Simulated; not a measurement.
## Property card for two-dimensional C

C:
```
CELL_PARAMETERS angstrom
      3.63903     0.00000     0.00000
      0.00000     3.63903     0.00000
      0.00000     0.00000    29.00000
ATOMIC_POSITIONS crystal
  C  0.00000 0.00000 0.50000
  C  0.50000 0.50000 0.50000
  C  0.12997 0.62997 0.52079
  C  0.87003 0.37003 0.52079
  C  0.62997 0.87003 0.47921
  C  0.37003 0.12997 0.47921
```
The layer is periodic in x and y and isolated along z.

Method: DFT-PBE with PAW potentials. Lattice and atoms are relaxed at this level; other levels are named.

**Structure**

```
Quantity                                    Result
-------------------------------------  -----------
In-plane lattice                       a = 3.639 Å
Distance between the outermost nuclei       1.21 Å
```

**Electronic structure**

```
Item                                                                                                             Result
------------------------------------------------------------------------------  ---------------------------------------
Band gap                                                                                             2.21 eV (indirect)
Valence-band maximum                                                            on the Γ–X line, 31 % of the way from Γ
Conduction-band minimum                                                         on the M–Γ line, 68 % of the way from M
Ionisation potential (Kohn–Sham)                                                                                6.23 eV
Electron affinity (Kohn–Sham)                                                                                   4.02 eV
Electron effective mass, in the valley on the M–Γ line, 68 % of the way from M                                  0.81 along x and along y (mₑ); lighter along the M–Γ line, heavier across it
Hole effective mass, in the valley on the Γ–X line, 31 % of the way from Γ                2.9 across the Γ–X line, 1.5 along it (mₑ)
```

Space group P-42_1m (buckled pentagonal (penta-graphene)-type). The layer was typed in or built on a layer type; whether it exists free-standing was not checked. Symmetry was held in the PBE relaxation; whether a distortion lowers the energy is not shown.

Potentials: the later of the program's two PAW sets.
